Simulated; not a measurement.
# AcSe (PbO-type structure)

Computed with an electronic-structure code (plane waves, PAW, 600 eV cutoff): PBE, scalar-relativistic, no spin polarisation, 6×6×6 k-mesh, Gaussian smearing of 0.05 eV. The datasets are the program's generated set soft_2.

```
Ac Se
1.0
     5.30402    0.00000    0.00000
     0.00000    5.30402    0.00000
     0.00000    0.00000    6.66475
Ac Se
2 2
Cartesian
  2.6520 0.0000 1.4958
  0.0000 2.6520 5.1689
  0.0000 0.0000 0.0000
  2.6520 2.6520 0.0000
```

The start was a prototype's sites filled with these elements, not a measured cell.

Cell and atoms are those of this level's equilibrium.

Path: Γ–X–M–Γ–Z–R–A–Z | X–R | M–A, with Γ = (0.000, 0.000, 0.000), X = (0.000, 0.500, 0.000), M = (0.500, 0.500, 0.000), Z = (0.000, 0.000, 0.500), R = (0.000, 0.500, 0.500), A = (0.500, 0.500, 0.500) in reciprocal vectors of the calculation's cell.

Question: Is it a metal or an insulator, and if it has a gap, where are the band edges on this path?

Answer: A metal: bands cross the Fermi level.

Bands as a text map, energy in eV from the Fermi level (dashes), each leg drawn with the same width:
```
  3.57 |********** ********************************************************
  3.21 |******* ********* ******  *   * *** *** ** *****    *****  ***     
  2.86 |********* ************* ****** * *******    ** ******* *****       
  2.50 |  *        *********   **** *******   **    ******    **   **      
  2.14 |**       ** ** **   ******************  ** *  ****      ***  ****  
  1.79 |*********        *****   *   *  ***************** *********    ****
  1.43 |*** *****            *****    ***     *     ****  ****             
  1.07 | ***     *       ****     ** **        *    * ***                  
  0.71 |***       ********** ********  **       *  * **  *         *       
  0.36 |   *           ****              **      ****               *******
  0.00 |----*-----*******--------------***********-****--------**********--
 -0.36 |     *****       *         ****                ********            
 -0.71 |   **             **     **                                        
 -1.07 | **                 *  **                                          
 -1.43 |*                    **                                            
 -1.79 |                                                                   
 -2.14 |                ****                        ***                    
 -2.50 |***         ****    ************        ****   ***         ********
 -2.86 |   **    *** ***               ***    ** ***   *           ********
 -3.21 |     ** *  **   *  *            *** ** **   **                     
 -3.57 |***********      *********    *********      ***  *********        
 -3.93 |  *******         **      ********* **       **********            
 -4.29 |****     **      ****************     **    *   **                 
 -4.64 |           *******        *****         **********         ********
 -5.00 |                                                                   
 -5.36 |                                                                   
 -5.71 |                                                                   
 -6.07 |                                                                   
        Γ      X      M      Γ      Z      R      A      ZX       RM      A
```

A formal count (Ac³⁺, Se²⁻) leaves 1 electron a formula unit beyond the anions' closed shells. It goes into the bands above the anion p states, which fits the metal found.

No spin–orbit coupling, a notable omission for heavy elements.

Timing: the PBE single point behind this (4 atoms in its input) took 3.2 min (wall time) on 2 threads of Arm Neoverse N1, with a peak memory of 1.7 GiB. Launch command: `dft run input.yaml --threads 2 --pin off --max-ram 3072MiB --backend cpu --events-out ev --progress --plain --runs-dir out`. The host was shared, so the time is rough. The program was a development build.
